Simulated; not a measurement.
# Relaxation of YIn

Computed with DFT PBEsol, scalar-relativistic, plane waves, PAW. (420 eV cutoff, 12×12×12 k-mesh, Gaussian smearing of 0.10 eV, no spin polarisation)

What was changed in ScAl: Al → In, Sc → Y on all its sites, cell and atoms relaxed.

Command:

```bash
dft run input.yaml --threads 1 --pin off --max-ram 2560MiB --backend cpu --events-out ev --progress --plain --runs-dir out
```

Input:

```yaml
crystal:
  lattice:
    - [3.6624011176, 0.0, 0.0]
    - [0.0, 3.6624011176, 0.0]
    - [0.0, 0.0, 3.6624011176]
  atoms:
    - { symbol: "Y", position: [0.5, 0.5, 0.5] }
    - { symbol: In, position: [0.0, 0.0, 0.0] }
basis:
  ecutwfc: 420
kpoints:
  mp_grid: { grid: [12, 12, 12] }
hamiltonian:
  xc: pbesol
scf:
  occupations: { method: gaussian, width: 0.1 }
output:
  forces: true
  stress: true
  eigenvalues: true
relax:
  adjacent_minimum: "off"
  f_tol: 0.01
  max_steps: 60
  cell: { stress_tol: 0.1 }
```

F is the free energy. Steps run on the plane waves of an earlier cell, but the last one, and at times one on the way, on a freshly chosen basis, so a repeated geometry can differ a little in energy.

Steps:

| step | F − F(1) (eV) | largest force component (eV/Å) | V (Å³/atom) | P (GPa) |
| --- | --- | --- | --- | --- |
| 1 | 0.0000 | 0.000 | 24.562 | 2.43 |
| 2 | -0.0091 | 0.000 | 25.947 | -1.17 |
| 3 | -0.0128 | 0.000 | 25.480 | -0.07 |
| 4 | -0.0130 | 0.000 | 25.480 | -0.07 |

Relaxed structure:

```xyz
2
Lattice="3.7075 0.0000 0.0000 0.0000 3.7075 0.0000 0.0000 0.0000 3.7075" Properties=species:S:1:pos:R:3 pbc="T T T"
Y     1.8537    1.8537    1.8537
In    0.0000    0.0000    0.0000
```

It takes space group Pm-3m (No. 221, cubic). The conventional cell has a = 3.707 Å, b = 3.707 Å, c = 3.707 Å, α = 90.00°, β = 90.00°, γ = 90.00°. Y (site symmetry m-3m) has 8 In at 3.21 Å as nearest neighbours. Around In (site symmetry m-3m) lie 8 Y at 3.21 Å.

The run converged. It took 22 s on 1 thread of Intel(R) Xeon(R) Platinum 8375C CPU @ 2.90GHz (Ice Lake), with other jobs on the host, peak memory 0.42 GiB.